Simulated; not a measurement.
Given:

Al₂O₃:
```
Al2O3
1.0
    7.01808     0.00000     0.00000
    0.00000     4.79784     0.00000
    0.00000     0.00000     4.93881
Al O
8 12
Cartesian
  2.74228   1.20965   0.15312
  4.27580   3.58819   4.78569
  0.76676   1.18927   2.62252
  6.25131   3.60857   2.31629
  6.25131   1.18927   4.78569
  0.76676   3.60857   0.15312
  4.27580   1.20965   2.31629
  2.74228   3.58819   2.62252
  4.59037   0.51348   0.50352
  2.42771   4.28436   4.43529
  5.93675   1.88544   2.97293
  1.08133   2.91240   1.96589
  1.08133   1.88544   4.43529
  5.93675   2.91240   0.50352
  2.42771   0.51348   1.96589
  4.59037   4.28436   2.97293
  0.00000   0.23926   1.23470
  0.00000   4.55858   3.70411
  3.50904   2.15966   3.70411
  3.50904   2.63818   1.23470
```

This is the r²SCAN-relaxed structure.

**Question.** All from r²SCAN in a plane-wave PAW code, unless another level is named. Estimate the Bader charges.

**Answer.** Al +2.59, O -1.72 e.

Space group Pbcn. The first step of the workflow began from a Materials Project structure, measured or hypothetical; the Crystallography Open Database copy checked does not list it. It is not the phase usual at ambient conditions (space group No. 167). The cell was relaxed with r²SCAN under the symmetry of its start; its stability against distortions is not shown here.

Potentials: the later of the program's two PAW sets.
